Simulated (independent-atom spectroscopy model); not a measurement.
**Ion backscattering of K₂Ni₃S₄**

Material: K₂Ni₃S₄, density 3.409 g/cm³ (from a DFT-relaxed cell). Calculated for a thin film: kinematic factor at the mean atomic weight, Rutherford cross section in the laboratory frame with L'Ecuyer screening, area = atoms × cross section. Energy loss, isotope splitting and nuclear resonances are left out, resolution is ideal, and atoms about as light as the ion give no peak.

Input settings:

```yaml
task: "rbs"
elements: ["K", "Ni", "S"]
counts: [2, 3, 4]
density: 3.409   # g/cm^3
ion: "H"
ion_energy: 0.2   # MeV
scattering_angle: 160   # deg
```

Conditions: 0.2 MeV ¹H ions, scattering angle 160°.

```csv
energy (keV),assignment,relative intensity,kinematic factor,cross section (b/sr)
177.0,S,44.0,0.8852,8.71
181.0,K,30.9,0.9049,12.3
187.1,Ni,100.0,0.9356,26.4
```

Task: How do the shares of the listed intensity compare with the atomic fractions?

Result: Ni: 57.2 % of the intensity, 33.3 % of the atoms; S: 25.1 % of the intensity, 44.4 % of the atoms; K: 17.7 % of the intensity, 22.2 % of the atoms. The Rutherford cross section grows roughly as Z².
